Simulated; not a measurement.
Zn5InGaO8:
```cif
data_Ga3In3O24Zn15
_chemical_formula_sum 'In3 O24 Zn15 Ga3'
_space_group_name_H-M_alt 'R3m :H'
_space_group_IT_number 160
_space_group_name_Hall 'R 3 -2"'
_cell_length_a 3.27320
_cell_length_b 3.27320
_cell_length_c 57.08872
_cell_angle_alpha 90.000
_cell_angle_beta 90.000
_cell_angle_gamma 120.000
loop_
_atom_site_label
_atom_site_type_symbol
_atom_site_symmetry_multiplicity
_atom_site_Wyckoff_symbol
_atom_site_fract_x
_atom_site_fract_y
_atom_site_fract_z
_atom_site_occupancy
In1 In 3 a 0.00000 0.00000 0.00065 1
O1 O 3 a 0.00000 0.00000 0.68648 1
Zn1 Zn 3 a 0.00000 0.00000 0.72072 1
O2 O 3 a 0.00000 0.00000 0.06495 1
Zn2 Zn 3 a 0.00000 0.00000 0.09934 1
O3 O 3 a 0.00000 0.00000 0.77692 1
Ga1 Ga 3 a 0.00000 0.00000 0.81141 1
O4 O 3 a 0.00000 0.00000 0.14484 1
O5 O 3 a 0.00000 0.00000 0.84600 1
Zn3 Zn 3 a 0.00000 0.00000 0.19008 1
O6 O 3 a 0.00000 0.00000 0.22458 1
Zn4 Zn 3 a 0.00000 0.00000 0.90203 1
O7 O 3 a 0.00000 0.00000 0.93652 1
Zn5 Zn 3 a 0.00000 0.00000 0.28058 1
O8 O 3 a 0.00000 0.00000 0.31492 1
```
(The calculation used a cell of 15 atoms; values per cell refer to that cell.)

Relaxed at zero pressure with DFT-r²SCAN with PAW potentials.

### Question
The volume is lowered by 6 % and shape and atoms relax at that volume. What pressure results, and how do the axes share the change?

### Answer
11.5 GPa; a -2.0 %, b -2.0 %, c -2.1 %; the energy rises by 24 meV/atom.

### Question
The gap sampled on the k-mesh is 1.42 eV before. And after?

### Answer
1.55 eV.

### Question
Give the new structure.

### Answer

Space group R3m, hexagonal axes (No. 160); a = b = 3.207 Å, c = 55.896 Å, α = β = 90.00°, γ = 120.00°. The polar axis is written the other way round than in the starting cell (z → −z); this is a choice of setting, not an effect of pressure.

```csv
atom,site,symmetry,x,y,z
In,3a,3m,0.0000,0.0000,0.9994
O,3a,3m,0.0000,0.0000,0.3134
Zn,3a,3m,0.0000,0.0000,0.2792
O,3a,3m,0.0000,0.0000,0.9352
Zn,3a,3m,0.0000,0.0000,0.9008
O,3a,3m,0.0000,0.0000,0.2232
Ga,3a,3m,0.0000,0.0000,0.1885
O,3a,3m,0.0000,0.0000,0.8551
O,3a,3m,0.0000,0.0000,0.1537
Zn,3a,3m,0.0000,0.0000,0.8097
O,3a,3m,0.0000,0.0000,0.7752
Zn,3a,3m,0.0000,0.0000,0.0980
O,3a,3m,0.0000,0.0000,0.0635
Zn,3a,3m,0.0000,0.0000,0.7197
O,3a,3m,0.0000,0.0000,0.6854
```

The phase is kept; no other phase was compared at this pressure.

The start of the workflow was typed in or built on a structure type; neither database checked (COD, Materials Project) lists it. Its standing as an ambient phase is unchecked. The cell was relaxed with r²SCAN under the symmetry of its start; its stability against distortions is not shown here. Scalar-relativistic: spin–orbit coupling is off unless named, which matters more the heavier the elements.

Potentials: the earlier of the program's two PAW sets. The files were generated under PBE; for other functionals the program regenerates the frozen cores, and for LDA and PBEsol the local potential too.
